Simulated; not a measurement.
ScPd3C (anti-perovskite), relaxed with PBE (plane waves, PAW): a = 4.2018 Å, b = 4.2018 Å, c = 4.2018 Å, α = 90.00°, β = 90.00°, γ = 90.00°.

| Item | Result |
|---|---|
| ΔH_f (eV/atom) | -0.19 |
| B₀ by P(V) fit (GPa) | 166 |

**Question.** The same phase is relaxed and computed with r²SCAN in the same code. What are the cell and these values now?

**Answer.** a = b = c = 4.1818 Å, α = β = γ = 90.00°.

ΔH_f (eV/atom): -0.20
B₀ by P(V) fit (GPa): 177

Typed or built starts, not in the databases checked: ScPd3C, anti-perovskite. All cells were relaxed under the symmetry of their starts (and spin orders); stability against distortions was not tested throughout. Named crystals with no word on spin ran without spin polarisation. Scalar-relativistic: spin–orbit coupling is off unless named, which matters more the heavier the elements.

Potentials: the earlier of the program's two PAW sets. The files were generated under PBE; for other functionals the program regenerates the frozen cores, and for LDA and PBEsol the local potential too.

The program is a plane-wave DFT code.

Formation energies count from the lowest solids of the elements computed at the same level, not from gases.
